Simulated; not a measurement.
Input:

Input:
```yaml
crystal:
  lattice:
    - [5.6869442193, 0.0, 0.0]
    - [-2.8434721097, 4.9250381638, 0.0]
    - [0.0, 0.0, 5.6138580681]
  atoms:
    - { symbol: Mo, position: [0.5104172757, 0.4895827243, 0.4925101361] }
    - { symbol: Mo, position: [0.0208345515, 0.5104172757, 0.9925101361] }
    - { symbol: Mo, position: [0.5104172757, 0.0208345515, 0.4925101361] }
    - { symbol: Mo, position: [0.4895827243, 0.5104172757, 0.9925101361] }
    - { symbol: Mo, position: [0.9791654485, 0.4895827243, 0.4925101361] }
    - { symbol: Mo, position: [0.4895827243, 0.9791654485, 0.9925101361] }
    - { symbol: Mo, position: [0.0, 0.0, 0.4856682022] }
    - { symbol: Mo, position: [0.0, 0.0, 0.9856682022] }
    - { symbol: N, position: [0.8334116009, 0.1665883991, 0.7471349239] }
    - { symbol: N, position: [0.6668232017, 0.8334116009, 0.2471349239] }
    - { symbol: N, position: [0.8334116009, 0.6668232017, 0.7471349239] }
    - { symbol: N, position: [0.1665883991, 0.8334116009, 0.2471349239] }
    - { symbol: N, position: [0.3331767983, 0.1665883991, 0.7471349239] }
    - { symbol: N, position: [0.1665883991, 0.3331767983, 0.2471349239] }
    - { symbol: N, position: [0.6666666667, 0.3333333333, 0.2223966179] }
    - { symbol: N, position: [0.3333333333, 0.6666666667, 0.7223966179] }
kpoints:
  mp_grid: { grid: [12, 12, 11] }
hamiltonian:
  xc: pbesol
  pseudopotentials: { paw: { folder: ./paw }, kind: paw }
scf:
  occupations: { method: fermi_dirac, width: 0.1 }
elastic: { mode: relaxed_ion, stencil: two_point, amplitude: 0.005, f_tol: 0.0005 }
```

Output (shortened):

```
Pseudopotential: Mo, paw, valence charge 14
Pseudopotential: N, paw, valence charge 5
Functional definition: PBEsol
Crystal: 16 atoms, lattice volume = 157.235 Å³
Basis set: ecut = 420 eV, 3055 PW (Γ), exchange–correlation on 80×80×80 points (8 copies of the dense FFT grid, shifted against one another)
Bands: 92, of which v1, the nominal top of the filled ones, is band 76 counted from 1 (75 counted from 0)
Symmetry: 12 space group operations
Space group: P63mc (ITA 186), of the structure as read, at distance tolerance 5.4e-5 Å
k-points: 114 of 1584 (time reversal used)
the search or the solves at the SCF's close seem to have found levels that the self-consistency loop had missed (the run counts 1) …
SCF 1 converged in 13 iterations: F = -42217.558974 eV  dr2 = 2.71e-14
relax step   1: F+E_penalty+E_count = -42217.55897433 eV  Δ(F+E_penalty+E_count) = +0.000e0 eV  max|allowed force component| = 3.479e-2 eV/Å  Δτ_max = 0.0000 Å  (13 SCF iters, accepted)
Crystal: 16 atoms, lattice volume = 157.235 Å³
SCF 2 converged in 11 iterations: F = -42217.559293 eV  dr2 = 2.70e-14
relax step   2: F+E_penalty+E_count = -42217.55929290 eV  Δ(F+E_penalty+E_count) = -3.186e-4 eV  max|allowed force component| = 2.624e-2 eV/Å  Δτ_max = 0.0016 Å  (11 SCF iters, accepted)
Crystal: 16 atoms, lattice volume = 157.235 Å³
SCF 3 converged in 9 iterations: F = -42217.559458 eV  dr2 = 5.40e-14
relax step   3: F+E_penalty+E_count = -42217.55945801 eV  Δ(F+E_penalty+E_count) = -1.651e-4 eV  max|allowed force component| = 2.666e-3 eV/Å  Δτ_max = 0.0030 Å  (9 SCF iters, accepted)
Crystal: 16 atoms, lattice volume = 157.235 Å³
SCF 4 converged in 8 iterations: F = -42217.559460 eV  dr2 = 8.27e-15
relax step   4: F+E_penalty+E_count = -42217.55946000 eV  Δ(F+E_penalty+E_count) = -1.984e-6 eV  max|allowed force component| = 8.253e-4 eV/Å  Δτ_max = 0.0004 Å  (8 SCF iters, accepted)
Crystal: 16 atoms, lattice volume = 157.235 Å³
SCF 5 converged in 11 iterations: F = -42217.559460 eV  dr2 = 3.34e-18
relax step   5: F+E_penalty+E_count = -42217.55946013 eV  Δ(F+E_penalty+E_count) = -1.339e-7 eV  max|allowed force component| = 9.484e-5 eV/Å  Δτ_max = 0.0000 Å  (11 SCF iters, accepted)
Crystal: 16 atoms, lattice volume = 157.235 Å³
SCF 6 converged in 14 iterations: F = -42217.559460 eV  dr2 = 0.0
Crystal: 16 atoms, lattice volume = 156.449 Å³
Symmetry: 4 space group operations
k-points: 258 of 1584 (time reversal used)
SCF 7 converged in 11 iterations: F = -42217.552590 eV  dr2 = 3.71e-14
relax step   1: F+E_penalty+E_count = -42217.55258967 eV  Δ(F+E_penalty+E_count) = +0.000e0 eV  max|allowed force component| = 5.787e-2 eV/Å  Δτ_max = 0.0000 Å  (11 SCF iters, accepted)
Crystal: 16 atoms, lattice volume = 156.449 Å³
SCF 8 converged in 10 iterations: F = -42217.553614 eV  dr2 = 2.55e-14
relax step   2: F+E_penalty+E_count = -42217.55361352 eV  Δ(F+E_penalty+E_count) = -1.024e-3 eV  max|allowed force component| = 2.016e-2 eV/Å  Δτ_max = 0.0048 Å  (10 SCF iters, accepted)
Crystal: 16 atoms, lattice volume = 156.449 Å³
SCF 9 converged in 9 iterations: F = -42217.553731 eV  dr2 = 5.37e-15
relax step   3: F+E_penalty+E_count = -42217.55373057 eV  Δ(F+E_penalty+E_count) = -1.171e-4 eV  max|allowed force component| = 5.481e-3 eV/Å  Δτ_max = 0.0014 Å  (9 SCF iters, accepted)
Crystal: 16 atoms, lattice volume = 156.449 Å³
SCF 10 converged in 10 iterations: F = -42217.553806 eV  dr2 = 3.20e-14
[...]
SCF 74 converged in 10 iterations: F = -42217.556513 eV  dr2 = 1.39e-14
relax step  15: F+E_penalty+E_count = -42217.55651343 eV  Δ(F+E_penalty+E_count) = -6.081e-6 eV  max|allowed force component| = 5.689e-4 eV/Å  Δτ_max = 0.0013 Å  (10 SCF iters, accepted)
Crystal: 16 atoms, lattice volume = 157.234 Å³
SCF 75 converged in 8 iterations: F = -42217.556513 eV  dr2 = 5.50e-14
relax step  16: F+E_penalty+E_count = -42217.55651316 eV  Δ(F+E_penalty+E_count) = +2.735e-7 eV  max|allowed force component| = 1.448e-3 eV/Å  Δτ_max = 0.0007 Å  (8 SCF iters, rejected (line search))
Crystal: 16 atoms, lattice volume = 157.234 Å³
SCF 76 converged in 8 iterations: F = -42217.556514 eV  dr2 = 2.10e-14
relax step  17: F+E_penalty+E_count = -42217.55651363 eV  Δ(F+E_penalty+E_count) = -2.006e-7 eV  max|allowed force component| = 4.123e-4 eV/Å  Δτ_max = 0.0004 Å  (8 SCF iters, accepted)
Crystal: 16 atoms, lattice volume = 157.234 Å³
SCF 77 converged in 12 iterations: F = -42217.556514 eV  dr2 = 1.10e-18
WARN: C11 and the rest of its column (C11 to C61, from strain 11), C44 and the rest of its column (C14 to C64, from strain 23), every constant that the …
SCF converged after 14 iterations
Stability not checked: this state was not tested for a lower state beside it, because too few of the mixer's solves of this state at the end of the SCF gave a …
Free energy (F): -42217.559460 eV
Harris-Foulkes:  -42217.559460 eV  (|F-HF|=7.28e-12)
Internal energy: -42217.350273 eV  (E = F + TS)
E sigma→0 (E₀):  -42217.454866 eV
Entropy (-TS):   -0.209187 eV (-13.074 meV/atom)
Fermi energy:    21.283425 eV
--- Per-component energies (eV) ---
  E_band       = -79.108942
  E_kinetic    = 4427.423627
  E_local      = -6683.350842  (includes V_loc(G=0)·N_el)
  E_nonlocal   = 1480.591938
  E_hartree    = 2253.166345
  E_xc         = -1881.340973
  E_vxc        = -2365.332263  (∫ρ·V_xc dr)
  E_paw        = -26217.592115  (= ΣΔE_a)
  E_vpaw       = -1444.781060  (= ΣTr[D̂ρ^β])
  E_aug_tail   = 0.006969  (compensation charges beyond the density's cutoff)
  E_ewald      = -15598.154412
  E_core_change = 1.899190  (= ΣΔE_core)
  E_smearing   = -0.209187  (= −TS)
  E_closure    = 0.000000  (closes the sum)
  Σ components = -42217.559460   (vs F -42217.559460, Δ=0.00e0)
--- Forces (eV/Å), atoms counted from 1 ---
  atom   1  Mo    -0.00003721     0.00002148    -0.00002829
  atom   2  Mo    -0.00003721    -0.00002148    -0.00002829
  atom   3  Mo     0.00000000    -0.00004296    -0.00002829
  atom   4  Mo     0.00003721    -0.00002148    -0.00002829
  atom   5  Mo     0.00003721     0.00002148    -0.00002829
  atom   6  Mo     0.00000000     0.00004296    -0.00002829
  atom   7  Mo     0.00000000     0.00000000    -0.00009484
  atom   8  Mo     0.00000000     0.00000000    -0.00009484
  atom   9  N      0.00000111    -0.00000064     0.00005827
  atom  10  N      0.00000111     0.00000064     0.00005827
  atom  11  N      0.00000000     0.00000128     0.00005827
  atom  12  N     -0.00000111     0.00000064     0.00005827
  atom  13  N     -0.00000111    -0.00000064     0.00005827
  atom  14  N      0.00000000    -0.00000128     0.00005827
  atom  15  N      0.00000000     0.00000000     0.00000488
  atom  16  N      0.00000000     0.00000000     0.00000488
  max |Σ_I F_I| component: 3.16e-8 eV/Å
--- Stress (GPa, compression-positive) ---
       -0.294361       0.000000       0.000000
        0.000000      -0.294361       0.000000
        0.000000       0.000000       0.691352
  P = ⅓ Tr σ = 0.0342 GPa (0.342 kbar)
--- Band table (eV; the first three rows and the last of 114) ---
  k-point 0: bands = ["-40.6578", "-40.5645", "-40.4904", "-40.4799", "-40.4799", "-40.4025", "-40.3939", "-40.3939", "-15.4592", "-15.3901", "-15.3415", "-15.3415", "-15.2222", "-15.1593", "-15.1593", "-15.1584", "-15.1439", "-15.1439", "-14.5267", …
  k-point 1: bands = ["-40.6559", "-40.5664", "-40.4886", "-40.4782", "-40.4782", "-40.4043", "-40.3957", "-40.3957", "-15.4435", "-15.3848", "-15.3376", "-15.3376", "-15.2259", "-15.1631", "-15.1631", "-15.1428", "-15.1289", "-15.1289", "-14.5466", …
  k-point 2: bands = ["-40.6505", "-40.5720", "-40.4835", "-40.4731", "-40.4731", "-40.4095", "-40.4008", "-40.4008", "-15.4049", "-15.3615", "-15.3266", "-15.3266", "-15.2366", "-15.1739", "-15.1739", "-15.0969", "-15.0849", "-15.0849", "-14.6045", …
  k-point 113: bands = ["-40.5520", "-40.5520", "-40.5035", "-40.4906", "-40.4657", "-40.4657", "-40.4251", "-40.4129", "-15.0695", "-15.0695", "-14.9691", "-14.9691", "-14.9448", "-14.9448", "-14.9206", "-14.8695", "-14.8284", "-14.8184", "-14.8184", …
--- Elastic constants: 3 strain directions × 2 members + reference (group order 12) ---
  dense FFT box of the reference and of every strained cell: 40×40×40
  strains applied: 11, 33, 23; error gains …
  reference relaxed by the batch: 5 steps …
  largest displacement 3.5e-3 Å; the constants are those of the deck's cell at these positions:
  atoms:
    - { symbol: Mo, position: [0.510148206625695, 0.4898517933743049, 0.4922511653117562] }
    - { symbol: Mo, position: [0.020296413251390033, 0.5101482066256949, 0.9922511653117564] }
    - { symbol: Mo, position: [0.5101482066256949, 0.020296413251390068, 0.4922511653117562] }
    - { symbol: Mo, position: [0.48985179337430496, 0.510148206625695, 0.9922511653117564] }
    - { symbol: Mo, position: [0.9797035867486099, 0.489851793374305, 0.4922511653117562] }
    - { symbol: Mo, position: [0.4898517933743049, 0.9797035867486097, 0.9922511653117564] }
    - { symbol: Mo, position: [0.0, 0.0, 0.4862938273059072] }
    - { symbol: Mo, position: [0.0, 0.0, 0.9862938273059071] }
    - { symbol: N, position: [0.8333592115530075, 0.1666407884469926, 0.7471015178610587] }
    - { symbol: N, position: [0.6667184231060148, 0.8333592115530075, 0.24710151786105877] }
    - { symbol: N, position: [0.8333592115530074, 0.6667184231060148, 0.7471015178610587] }
    - { symbol: N, position: [0.1666407884469927, 0.8333592115530075, 0.24710151786105877] }
    - { symbol: N, position: [0.3332815768939852, 0.16664078844699265, 0.7471015178610587] }
    - { symbol: N, position: [0.16664078844699262, 0.33328157689398524, 0.24710151786105877] }
    - { symbol: N, position: [0.6666666666666666, 0.3333333333333333, 0.22264812327564787] }
    - { symbol: N, position: [0.3333333333333333, 0.6666666666666666, 0.7226481232756476] }
  C = ∂σ_k/∂η_j (tension-positive GPa; Voigt order 11 22 33 23 13 12):
       514.515    220.355    248.526      0.000      0.000      0.000
       220.355    514.515    248.526      0.000      0.000      0.000
       265.113    265.113    787.514      0.000      0.000      0.000
         0.000      0.000      0.000    285.118      0.000      0.000
         0.000      0.000      0.000      0.000    285.118      0.000
         0.000      0.000      0.000      0.000      0.000    147.080
  reference stress σ⁰ (GPa):      0.294      0.294     -0.691      0.000      0.000      0.000
  moduli (Voigt/Reuss/Hill, GPa): K = 364.95/348.36/356.65   G = 215.63/195.98/205.80   E = 517.81   ν = 0.258
  mechanically stable: yes (min eigenvalue of sym C = 147.08 GPa)
  harmonic check of the ions' relaxations: strain 11: 1 of 1 pair far from harmonic (see the warning); strain 23 …
  the stresses are not corrected for the forces that the relaxations left standing (`elastic.f_tol`)
  strain η (Voigt 11):  stress-route row diagonal C_11 = 514.52 GPa, energy-path curvature d²(F+E_count+ΔE)/dδ²/Ω₀ = 185.91 GPa
         δ    σ_11 (GPa)             F (eV)   n_scf  n_hpsi   n_pw
    -5.000e-3      -2.3628      -42217.5555697      12  428158   3087   relax 10 steps, max|allowed force component| 1.89e-4 eV/Å
     5.000e-3       2.7824      -42217.5587795      13  440805   3121   relax 9 steps, max|allowed force component| 6.11e-5 eV/Å
  strain η (Voigt 33):  stress-route row diagonal C_33 = 787.51 GPa, energy-path curvature d²(F+E_count+ΔE)/dδ²/Ω₀ = 787.51 GPa
         δ    σ_33 (GPa)             F (eV)   n_scf  n_hpsi   n_pw
    -5.000e-3      -4.6921      -42217.5462771      13  200170   3096   relax 6 steps, max|allowed force component| 1.58e-4 eV/Å
     5.000e-3       3.1830      -42217.5532634      14  207130   3127   relax 6 steps, max|allowed force component| 2.82e-5 eV/Å
  strain η (Voigt 23):  stress-route row diagonal C_44 = 285.12 GPa, energy-path curvature d²(F+E_count+ΔE)/dδ²/Ω₀ = 239.63 GPa
         δ    σ_23 (GPa)             F (eV)   n_scf  n_hpsi   n_pw
    -5.000e-3      -1.4256      -42217.5565136      12  706129   3101   relax 17 steps, max|allowed force component| 4.10e-4 eV/Å
     5.000e-3       1.4256      -42217.5565136      12  705945   3101   relax 17 steps, max|allowed force component| 4.12e-4 eV/Å
```

Cost: around 5 core-hours (rough) on shared cores.

Space group P6_3mc. The workflow started from a Materials Project entry (that database holds measured and hypothetical structures alike); the Crystallography Open Database files this formula in space group No. 186, but the cells were not matched. Whether it is the stable phase at ambient conditions was not checked. The cell was relaxed with PBEsol under the symmetry of its start; its stability against distortions is not shown here. No spin polarisation was allowed. On the denser mesh and wider smearing of the elastic run this cell carries a stress of 0.7 GPa. Scalar-relativistic: spin–orbit coupling is off unless named, which matters more the heavier the elements.

Potentials: the earlier of the program's two PAW sets. The files were generated under PBE; for other functionals the program regenerates the frozen cores, and for LDA and PBEsol the local potential too.

The program is a plane-wave DFT code.
